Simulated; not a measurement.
A run. Input:

Input:
```yaml
crystal:
  lattice:
    - [5.9753389681, 0.0, 0.0]
    - [0.0, 3.7713717985, 0.0]
    - [0.0, 0.0, 9.0445355881]
  atoms:
    - { symbol: Ti, position: [0.49467467, 0.25, 0.8639533399] }
    - { symbol: Ti, position: [0.50532533, 0.75, 0.1360466601] }
    - { symbol: Ti, position: [0.00532533, 0.75, 0.3639533399] }
    - { symbol: Ti, position: [0.99467467, 0.25, 0.6360466601] }
    - { symbol: O, position: [0.4675201743, 0.75, 0.9174031577] }
    - { symbol: O, position: [0.5324798257, 0.25, 0.0825968423] }
    - { symbol: O, position: [0.0324798257, 0.25, 0.4174031577] }
    - { symbol: O, position: [0.9675201743, 0.75, 0.5825968423] }
    - { symbol: O, position: [0.7479195575, 0.25, 0.759300291] }
    - { symbol: O, position: [0.2520804425, 0.75, 0.240699709] }
    - { symbol: O, position: [0.7520804425, 0.75, 0.259300291] }
    - { symbol: O, position: [0.2479195575, 0.25, 0.740699709] }
kpoints:
  mp_grid: { grid: [5, 7, 3] }
hamiltonian:
  xc: pbe
  pseudopotentials: { kind: paw }
scf:
  occupations: { method: fixed }
phonons:
  method: dfpt
  response_accuracy: low
  eigenvectors: true
  rigid_motions: translations
  dielectric: true
  raman: true
```

Output (shortened):

```
zone centre: on kpoints.mp_grid the ground state, and the responses unless they are solved on pairs of k-points, stand on 53 of the mesh's 105 k-points, …
Pseudopotentials: kind: paw
Pseudopotential: Ti, paw, valence charge 12
Pseudopotential: O, paw, valence charge 6
Functional definition: PBE
Crystal: 12 atoms, lattice volume = 203.821 Å³
Basis set: ecut = 420 eV, 3969 PW (Γ), exchange–correlation on 80×60×128 points (8 copies of the dense FFT grid, shifted against one another)
Bands: 60, of which v1, the nominal top of the filled ones, is band 48 counted from 1 (47 counted from 0)
Symmetry: 8 space group operations
k-points: 53 of 105 (irreducible under 1 space group operation, time reversal used)
Initial wavefunctions: pseudopotential atomic-orbital guess
Eigensolver: davidson
Functional: x = pbe(κ = 0.804, μ = 0.2195149727645171), c = pbe(β = 0.06672455060314922)
all-band conjugate gradients solve this SCF's bands
SCF 1 converged in 12 iterations: F = -14554.935303 eV  dr2 = 3.89e-11
── the response to a field inside a basis, on 6×8×4 k-points: an SCF that follows is theirs, and a resumed run solves both again ──
Crystal: 12 atoms, lattice volume = 203.821 Å³
Bands: 49, of which v1, the nominal top of the filled ones, is band 48 counted from 1 (47 counted from 0)
k-points: 24 of 192
Initial density: handed on by an earlier stage of this run
Initial wavefunctions: pseudopotential atomic-orbital guess (no wavefunctions were taken with the density)
Eigensolver: Dense (24 Hₖ)
all-band conjugate gradients don't solve this SCF's bands (scf.eigensolver.kind)
SCF 1 converged in 10 iterations: F = -14554.654227 eV  dr2 = 2.70e-11
SCF converged after 12 iterations
Free energy (F): -14554.935303 eV
Harris-Foulkes:  -14554.935303 eV  (|F-HF|=2.91e-11)
Internal energy: -14554.935303 eV  (E = F + TS)
E sigma→0 (E₀):  -14554.935303 eV
Fermi energy:    2.425494 eV
--- Per-component energies (eV) ---
  E_band       = -1337.211295
  E_kinetic    = 2488.924089
[...]
        638.35      1             0.0000                23.3640           0.750
        662.67      1            59.1369                 0.0000               —
        861.94      1            51.8816                 0.0000               —
        980.93      1             0.0000                14.8124           0.750
  optical modes at Γ + LO–TO along q̂ = [1.0000, 0.0000, 0.0000]:
      ω (cm⁻¹)  modes    IR ((D/Å)²/amu)  static Raman (Å⁴/amu)  depolarisation
         25.52      1             0.0000                 0.6479           0.193
         74.69      1             0.0206                 0.0000               —
         92.39      1             0.0000                12.2253           0.695
        116.98      1             0.0000                 0.0000               —
        161.56      1             0.0000                43.5668           0.750
        166.75      1             0.0000                 4.0276           0.750
        176.63      1             0.0000               482.8362           0.750
        202.04      1             0.0000                 0.4559           0.750
        219.75      1             0.0000                28.9891           0.354
        232.57      1             0.0000                 0.0000               —
        240.72      1             1.1589                 0.0000               —
        240.80      1             0.0000                30.0438           0.750
        249.12      1             0.0000                 6.7848           0.750
        250.15      1            43.7218                 0.0000               —
        268.71      1             2.9228                 0.0000               —
        284.29      1             0.1978                 0.0000               —
        360.47      1             0.4360                 0.0000               —
        372.52      1             0.0000                 0.0023           0.750
        412.42      1             0.0000                 0.0000               —
        419.14      1           152.2873                 0.0000               —
        431.58      1           113.9884                 0.0000               —
        434.17      1             0.0000                54.4717           0.750
        482.46      1             0.0000                51.9788           0.750
        504.61      1             0.0000                19.3626           0.750
        515.62      1             0.0000               419.8402           0.430
        520.73      1             0.7026                 0.0000               —
        618.27      1             0.0000               907.9718           0.069
        638.03      1             0.0000              1228.5675           0.750
        638.35      1             0.0000                23.3640           0.750
        644.50      1             1.1181                 0.0000               —
        861.94      1            51.8816                 0.0000               —
        977.49      1           238.6330                 0.0000               —
        980.93      1             0.0000                14.8124           0.750
  optical modes at Γ + LO–TO along q̂ = [0.0000, 1.0000, 0.0000]:
      ω (cm⁻¹)  modes    IR ((D/Å)²/amu)  static Raman (Å⁴/amu)  depolarisation
         25.52      1             0.0000                 0.6479           0.193
         73.78      1             0.1503                 0.0000               —
         92.39      1             0.0000                12.2253           0.695
        116.98      1             0.0000                 0.0000               —
        161.56      1             0.0000                43.5668           0.750
        166.75      1             0.0000                 4.0276           0.750
        176.63      1             0.0000               482.8362           0.750
        202.04      1             0.0000                 0.4559           0.750
        219.75      1             0.0000                28.9891           0.354
        232.57      1             0.0000                 0.0000               —
        240.72      1             1.1589                 0.0000               —
        240.80      1             0.0000                30.0438           0.750
        249.12      1             0.0000                 6.7848           0.750
        268.71      1             2.9228                 0.0000               —
        281.58      1             2.0148                 0.0000               —
        289.20      1             1.5231                 0.0000               —
        355.63      1             4.6396                 0.0000               —
        372.52      1             0.0000                 0.0023           0.750
        412.42      1             0.0000                 0.0000               —
        431.58      1           113.9884                 0.0000               —
        434.17      1             0.0000                54.4717           0.750
        482.46      1             0.0000                51.9788           0.750
        504.61      1             0.0000                19.3626           0.750
        515.62      1             0.0000               419.8402           0.430
        520.73      1             0.7026                 0.0000               —
        595.68      1           174.4639                 0.0000               —
        618.27      1             0.0000               907.9718           0.069
        638.03      1             0.0000              1228.5675           0.750
        638.35      1             0.0000                23.3640           0.750
        662.67      1            59.1369                 0.0000               —
        787.31      1           194.4859                 0.0000               —
        861.94      1            51.8816                 0.0000               —
        980.93      1             0.0000                14.8124           0.750
  optical modes at Γ + LO–TO along q̂ = [0.0000, 0.0000, 1.0000]:
      ω (cm⁻¹)  modes    IR ((D/Å)²/amu)  static Raman (Å⁴/amu)  depolarisation
         25.52      1             0.0000                 0.6479           0.193
         73.78      1             0.1503                 0.0000               —
         92.39      1             0.0000                12.2253           0.695
        116.98      1             0.0000                 0.0000               —
        161.56      1             0.0000                43.5668           0.750
        166.75      1             0.0000                 4.0276           0.750
        176.63      1             0.0000               482.8362           0.750
        202.04      1             0.0000                 0.4559           0.750
        219.75      1             0.0000                28.9891           0.354
        232.57      1             0.0000                 0.0000               —
        240.80      1             0.0000                30.0438           0.750
        242.22      1             0.0744                 0.0000               —
        249.12      1             0.0000                 6.7848           0.750
        250.15      1            43.7218                 0.0000               —
        272.48      1             0.2300                 0.0000               —
        281.58      1             2.0148                 0.0000               —
        355.63      1             4.6396                 0.0000               —
        372.52      1             0.0000                 0.0023           0.750
        412.42      1             0.0000                 0.0000               —
        419.14      1           152.2873                 0.0000               —
        434.17      1             0.0000                54.4717           0.750
        482.46      1             0.0000                51.9788           0.750
        504.61      1             0.0000                19.3626           0.750
        515.62      1             0.0000               419.8402           0.430
        519.95      1             0.1543                 0.0000               —
        595.68      1           174.4639                 0.0000               —
        618.27      1             0.0000               907.9718           0.069
        630.81      1            53.8639                 0.0000               —
        638.03      1             0.0000              1228.5675           0.750
        638.35      1             0.0000                23.3640           0.750
        662.67      1            59.1369                 0.0000               —
        974.46      1           116.3317                 0.0000               —
        980.93      1             0.0000                14.8124           0.750
```

Cost: around 40 core-minutes (rough) on shared cores.

Space group Pnma. The first step of the workflow began from a Materials Project structure, measured or hypothetical; the Crystallography Open Database files this formula in space group No. 62, but the cells were not matched. It is not the phase usual at ambient conditions (space group No. 61, 136, 141). Symmetry was held in the PBE relaxation; phonons on a q-mesh show no instability. No spin polarisation was allowed.

Potentials: the later of the program's two PAW sets.

The program is a plane-wave DFT code.
